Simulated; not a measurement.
## CmAl₃ in the TiAl3-type structure

Method: PBEsol, scalar-relativistic; collinear spin; PAW, 420 eV, Γ-centred 10×10×10 mesh, 0.05 eV Gaussian smearing. The datasets are the program's generated set soft_2.

```cif
data_structure
_symmetry_space_group_name_H-M 'P 1'
_symmetry_Int_Tables_number 1
_cell_length_a 5.2363
_cell_length_b 5.2363
_cell_length_c 5.2363
_cell_angle_alpha 131.951
_cell_angle_beta 131.951
_cell_angle_gamma 70.307
_cell_volume 77.83
loop_
_atom_site_label
_atom_site_type_symbol
_atom_site_fract_x
_atom_site_fract_y
_atom_site_fract_z
_atom_site_occupancy
Cm1 Cm 0.00000 0.00000 0.00000 1
Al1 Al 0.50000 0.50000 0.00000 1
Al2 Al 0.75000 0.25000 0.50000 1
Al3 Al 0.25000 0.75000 0.50000 1
```

The start was a prototype's sites filled with these elements, not a measured cell.

Magnetic state: ferromagnetic, site spin moments Cm 6.66 μB.

The cell is relaxed to zero pressure at this level.

Path: Γ–X–P–N–Γ–M–S | S0–Γ | X–R | G–M, with Γ = (0.000, 0.000, 0.000), X = (0.000, 0.000, 0.500), P = (0.250, 0.250, 0.250), N = (0.000, 0.500, 0.000), M = (0.500, 0.500, -0.500), S = (0.312, 0.688, -0.312), S0 = (-0.312, 0.312, 0.312), R = (-0.124, 0.124, 0.500), G = (0.500, 0.500, -0.124) in reciprocal vectors of the calculation's cell.

Is it a metal or an insulator, and if it has a gap, where are the band edges on this path?

A metal: bands cross the Fermi level.

Levels between -6 and 6 eV from the Fermi level at the path's named points:
```tsv
point	spin	below E_F (eV)	above E_F (eV)
Γ	up	-2.96 -2.93 -2.68 -2.68 -2.57 -2.50 -2.48 -2.48 -1.86 -1.86 -1.81 -0.79	0.86 1.67 2.04 2.04 3.33 4.57
Γ	down	-2.20 -1.66 -1.49 -1.49 -1.34 -0.71	0.37 0.37 1.18 1.18 1.19 1.70 2.47 2.52 2.94 2.94 3.86 4.80
X	up	-5.94 -4.93 -4.55 -3.48 -2.61 -2.59 -2.54 -2.51 -2.49 -2.46 -2.17 -1.94 -1.31 -0.88	2.68 3.82 3.91 4.13 5.78
X	down	-5.80 -4.71 -4.25 -3.00 -1.65 -1.12 -0.33	0.73 1.05 1.15 1.17 1.21 1.25 1.36 3.58 4.47 4.52 5.08
P	up	-5.75 -4.75 -4.75 -4.23 -2.60 -2.60 -2.51 -2.50 -2.50 -2.49 -2.40 -1.13 -1.13	0.01 1.26 3.31 3.91 5.11 5.11
P	down	-5.62 -4.49 -4.49 -3.89 -0.84 -0.84	0.33 0.71 0.99 0.99 1.15 1.20 1.20 1.29 2.17 4.39 5.09 5.84 5.84
N	up	-3.43 -3.13 -2.66 -2.65 -2.61 -2.53 -2.49 -2.44 -1.58 -1.37 -0.03	0.68 1.83 2.43 3.05 3.60 4.51
N	down	-3.12 -2.07 -1.21	0.35 0.60 0.71 0.73 1.11 1.19 1.28 1.36 1.43 2.72 3.20 3.67 4.10 5.04
M	up	-3.01 -2.75 -2.75 -2.68 -2.64 -2.64 -2.55 -2.54 -0.54 -0.54 -0.37	1.37 1.37 2.22 4.70 5.06 5.62 5.63 5.63
M	down	-2.67 -1.07 -1.07	0.31 0.66 0.80 0.80 1.05 1.06 1.75 1.75 2.30 2.30 3.24 5.36 5.64
S and S0	up	-5.82 -5.36 -2.72 -2.67 -2.63 -2.59 -2.59 -2.51 -2.51 -1.30 -0.64	0.37 0.60 1.72 2.77 2.96 3.25 4.31
S and S0	down	-5.60 -5.07 -1.18 -0.27	0.17 0.18 0.58 0.93 1.13 1.16 1.35 1.51 1.62 2.76 3.31 3.50 4.20 4.84
R and G	up	-5.70 -5.57 -4.43 -3.35 -2.93 -2.59 -2.56 -2.55 -2.50 -2.49 -2.41 -1.40 -0.83 -0.63	2.75 3.55 3.61 4.71 5.92
R and G	down	-5.55 -5.37 -4.13 -2.85 -1.91 -0.42 -0.17	0.70 1.06 1.10 1.19 1.20 1.26 1.40 3.71 4.10 4.50 5.31
```

Without a U the 5f levels of Cm lie too near the Fermi level, so their share of the states there, and what hangs on it, is overstated. Scalar-relativistic only: spin–orbit splittings of the heavy atoms' levels are missing. The run wasn't fully tested for a lower electronic state. Site moments are of spin, integrated over atomic spheres. No antiparallel order was tried.

Cost: the run behind this (4 atoms in its input, 2 SCF iterations) needed 28 s of wall time on 4 threads (processor not recorded). The program was a development build.
